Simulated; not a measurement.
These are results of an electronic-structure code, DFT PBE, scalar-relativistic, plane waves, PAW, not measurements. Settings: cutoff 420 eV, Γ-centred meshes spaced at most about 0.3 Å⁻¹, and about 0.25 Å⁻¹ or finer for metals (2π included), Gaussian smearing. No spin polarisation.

Each guess is relaxed in cell and atoms at zero pressure, on a coarse mesh first where it starts far from rest and then on a converged one. The steps can't lower the symmetry of the start, but it can rise. Energies are static (0 K, no zero-point motion).

Two unrelaxed guesses for Be2BH:

Guess 1.

Space group P4/mmm (No. 123). a = 2.672 Å, b = 2.672 Å, c = 4.029 Å, α = 90.00°, β = 90.00°, γ = 90.00°
| atom | site | symmetry | x | y | z |
| --- | --- | --- | --- | --- | --- |
| Be | 2g | 4mm | 0.0000 | 0.0000 | 0.2823 |
| B | 1c | 4/mmm | 0.5000 | 0.5000 | 0.0000 |
| H | 1a | 4/mmm | 0.0000 | 0.0000 | 0.0000 |

Guess 2.

Space group C2/c (No. 15). a = 3.319 Å, b = 3.223 Å, c = 10.019 Å, α = 90.00°, β = 90.59°, γ = 90.00°
```tsv
atom	site	symmetry	x	y	z
Be	8f	1	0.4585	0.5350	0.8510
B	4e	2	0.0000	0.5595	0.7500
H	4b	-1	0.0000	0.5000	0.5000
```

Task: Which guess leads to the lower structure, and by how much?

Result: Guess 2 ends lower, by 0.57 eV/atom. Guess 1: P4/mmm at 7.2 Å³/atom → P4/mmm at 7.1 Å³/atom; Guess 2: C2/c at 6.7 Å³/atom → P4_2/mmc at 6.4 Å³/atom. The shortest distance is 1.48 Å (Be–H) in the end of guess 1 and 1.65 Å (Be–H) in the end of guess 2. End of guess 1. Conventional cell: a = 2.367 Å, c = 5.075 Å. Be has 1 H at 1.48 Å, 1 Be at 2.11 Å and 4 B at 2.23 Å; B has 4 H at 1.67 Å; H is surrounded by 2 Be at 1.48 Å and 4 B at 1.67 Å. End of guess 2. Conventional cell: a = 2.265 Å, c = 9.949 Å. Around Be lie 2 H at 1.65 Å and 4 B at 2.05 Å; B has 8 Be at 2.05 Å and 4 B at 2.26 Å; H is surrounded by 4 Be at 1.65 Å.

Ends held by symmetry can be saddle points. Even the lowest of the cells shown lies +0.37 eV/atom against the elements. With hydrogen, zero-point motion can shift such differences by 10 meV/atom or more. Some candidate types were left out of the draw beforehand, so a known form may be missing.
